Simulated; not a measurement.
WS₂:
Space group R3m, hexagonal axes (No. 160); a = b = 3.1736 Å, c = 18.8173 Å, α = β = 90.00°, γ = 120.00°

```
atom  site  symmetry       x       y       z
----  ----  --------  ------  ------  ------
W       3a        3m  0.0000  0.0000  0.9993
S       3a        3m  0.0000  0.0000  0.5831
S       3a        3m  0.0000  0.0000  0.7489
```
(The calculation used a cell of 3 atoms; values per cell refer to that cell.)

Relaxed with r²SCAN+D4.

Question: Decompose the optical modes at the zone centre into irreducible representations, and say which are infrared and Raman allowed.

Answer: Point group 3m: Γ_opt = 2A1 + 2E. Infrared: A1, E. Raman: A1, E.

Question: Assign frequencies (DFPT, r²SCAN+D4 (plane waves, PAW); without the LO–TO term).

Answer: E 299, E 356, A1 427, A1 438 cm⁻¹.

The first step of the workflow began from a Materials Project structure, measured or hypothetical; the Crystallography Open Database files this formula in space group No. 160, but the cells were not matched. It is not the phase usual at ambient conditions (space group No. 194). The r²SCAN+D4 relaxation kept the symmetry of its start; its stability against distortions is not shown here. No spin polarisation was allowed. Spin–orbit coupling is left out wherever it is not named.

Potentials: the earlier of the program's two PAW sets. The files were generated under PBE; for other functionals the program regenerates the frozen cores, and for LDA and PBEsol the local potential too.
